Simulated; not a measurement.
Ti2N (anti-rutile)

```
CELL_PARAMETERS angstrom
      4.86117     0.00000     0.00000
      0.00000     4.86117     0.00000
      0.00000     0.00000     2.97960
ATOMIC_POSITIONS crystal
  Ti 0.79698 0.20302 0.50000
  Ti 0.20302 0.79698 0.50000
  Ti 0.29698 0.29698 0.00000
  Ti 0.70302 0.70302 0.00000
  N  0.50000 0.50000 0.50000
  N  0.00000 0.00000 0.00000
```

A phonon eigenvector at Γ is frozen into this cell: atom i moves by Q times the vector below, so Q is the largest atomic displacement, in Å. The cell is held.

```csv
atom,x,y,z
Ti1,0.000,0.000,1.000
Ti2,0.000,0.000,1.000
Ti3,0.000,0.000,-1.000
Ti4,0.000,0.000,-1.000
N5,0.000,0.000,-0.935
N6,0.000,0.000,0.935
```

Method: LDA (plane waves to 420 eV, PAW, scalar-relativistic). k mesh 10×10×16 (Γ-centred), Fermi-Dirac smearing 0.05 eV. The energy includes the smearing's −TS. With partly filled bands, energies and forces of such displacements shift with the k mesh and the smearing. The PAW data are the program's earlier set. Ti2N is run without spin polarisation. Ti2N was relaxed with its symmetry unable to fall. The zero of ΔE is the undisplaced structure.

```json
[
 {"Q (Å)": "-0.180", "ΔE (meV/cell)": "932"},
 {"Q (Å)": "-0.120", "ΔE (meV/cell)": "429"},
 {"Q (Å)": "-0.060", "ΔE (meV/cell)": "109"},
 {"Q (Å)": "0.000", "ΔE (meV/cell)": "0"},
 {"Q (Å)": "0.060", "ΔE (meV/cell)": "109"},
 {"Q (Å)": "0.120", "ΔE (meV/cell)": "429"},
 {"Q (Å)": "0.180", "ΔE (meV/cell)": "932"}
]
```

Q: Which DFPT wavenumber at Γ belongs to this mode?
A) 278 cm⁻¹
B) 426 cm⁻¹
C) 638 cm⁻¹
D) 80 cm⁻¹

A: A, 278 cm⁻¹. The curvature of the scan gives 278 cm⁻¹

(For displaced atoms, the force is minus the slope of the energy, and its curvature is a force constant, which sets phonon frequencies.)
